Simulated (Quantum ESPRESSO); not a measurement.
NaAsF6: field gradients at the nuclei

```xyz
8
Lattice="0.0000 3.9830 3.9830 3.9830 0.0000 3.9830 3.9830 3.9830 0.0000" Properties=species:S:1:pos:R:3 pbc="T T T"
Na     3.9830     3.9830     3.9830
As     0.0000     0.0000     0.0000
F      3.9831     3.9831     6.2265
F      3.9830     3.9830     1.7396
F      6.2265     3.9830     3.9830
F      1.7396     3.9831     3.9831
F      3.9830     6.2265     3.9831
F      3.9831     1.7396     3.9831
```
Geometry: a computed entry of the Materials Project; it was not checked against measured cells. It is NaAsF6 in Fm-3m; whether this form has been observed was not checked. Stability against distortions was not tested. Forces on the atoms reach 0.46 eV/Å at this level.

Computed: field gradients by the PAW reconstruction of the field gradient on a scalar-relativistic PBE ground state (a modified build of Quantum ESPRESSO, JTH datasets), 30 Ha, k-mesh 5×5×5 through Γ.

```
site                        site symmetry  Vzz (10²¹ V/m²)   η_Q  ∣C_Q∣ (MHz)
--------------------------  -------------  ---------------  ----  -----------
Na (atom 1)                          m-3m                0     –     0 (²³Na)
As (atom 2)                          m-3m                0     –     0 (⁷⁵As)
F (atoms 3, 4, 5, 6, 7, 8)            4mm            20.38  0.00            –
```

Quadrupole moments taken as inputs (sizes, barn, from the tables of PySCF and pymatgen): ²³Na 0.104, ⁷⁵As 0.314.

Convention: |Vzz| is the largest principal value, η_Q = (Vxx − Vyy)/Vzz, |C_Q| = |eQVzz/h|. Cores are frozen. Against all-electron runs on small test molecules, this scheme's |Vzz| missed by −6 to +4 % (−29 % in KF) on F.
